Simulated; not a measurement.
In plane-wave PAW PBEsol, ZrSiS in the tetragonal phase (P4/nmm; S on 2c, Si on 2a, Zr on 2c) relaxes to a = 3.519 Å, c = 8.029 Å. Against the elements it lies at -1.34 eV/atom, with no fitted shifts.

Electronic character: metallic (no gap). Gap from PBEsol with spin–orbit coupling: none (metallic).

The bulk modulus is 138 GPa. Bader charges are S -1.12, Si -0.52, Zr +1.64 e.

The workflow started from an entry of the Crystallography Open Database (COD). Whether it is the stable phase at ambient conditions was not checked. The cell was relaxed with PBEsol under the symmetry of its start; its stability against distortions is not shown here. The run is not spin-polarised. The references are the lowest solids computed at this level, not always the standard phases. Spin–orbit coupling is left out wherever it is not named.

Potentials: the later of the program's two PAW sets.
